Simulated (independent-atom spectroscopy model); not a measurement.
## Electron backscattering and penetration of Ti₄Nb₃Al₉

Material: Ti₄Nb₃Al₉, density 4.498 g/cm³ (from a DFT-relaxed cell). Monte Carlo simulation with 6000 electron tracks, free-atom Dirac elastic cross sections and the Joy-Luo stopping power; no straggling, secondaries or channelling.

Beam tilt 70° from the normal.

| beam (keV) | backscatter coefficient | mean exit energy / beam energy | depth holding 99 % of tracks (nm) | median deposition depth (nm) | radius holding 90 % of exits (nm) |
| --- | --- | --- | --- | --- | --- |
| 2 | 0.54 | 0.75 | 43 | 8.9 | 29 |
| 3 | 0.54 | 0.76 | 80 | 18 | 54 |
| 10 | 0.56 | 0.79 | 550 | 130 | 360 |

Run: 0.50 s of CPU time on 1 thread of Intel(R) Xeon(R) Processor @ 2.60GHz (shared host), peak memory 0.87 GiB.
